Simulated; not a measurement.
TePb:
```cif
data_Pb4Te4
_chemical_formula_sum 'Te4 Pb4'
_space_group_name_H-M_alt 'Fm-3m'
_space_group_IT_number 225
_space_group_name_Hall '-F 4 2 3'
_cell_length_a 6.38079
_cell_length_b 6.38079
_cell_length_c 6.38079
_cell_angle_alpha 90.000
_cell_angle_beta 90.000
_cell_angle_gamma 90.000
loop_
_atom_site_label
_atom_site_type_symbol
_atom_site_symmetry_multiplicity
_atom_site_Wyckoff_symbol
_atom_site_fract_x
_atom_site_fract_y
_atom_site_fract_z
_atom_site_occupancy
Te1 Te 4 a 0.00000 0.00000 0.00000 1
Pb1 Pb 4 b 0.50000 0.50000 0.50000 1
```
(The calculation used a cell of 2 atoms; values per cell refer to that cell.)

Relaxed with LDA.

### Question
Decompose the optical modes at the zone centre into irreducible representations, and say which are infrared and Raman allowed.

### Answer
Point group m-3m: Γ_opt = T1u. Infrared: T1u. Raman: none.

### Question
Assign frequencies (DFPT, DFT-LDA with PAW potentials; without the LO–TO term).

### Answer
T1u 43 cm⁻¹.

The LDA relaxation kept the symmetry of its start. Spin–orbit coupling is left out wherever it is not named.

Potentials: the earlier of the program's two PAW sets. The files were generated under PBE; for other functionals the program regenerates the frozen cores, and for LDA and PBEsol the local potential too.
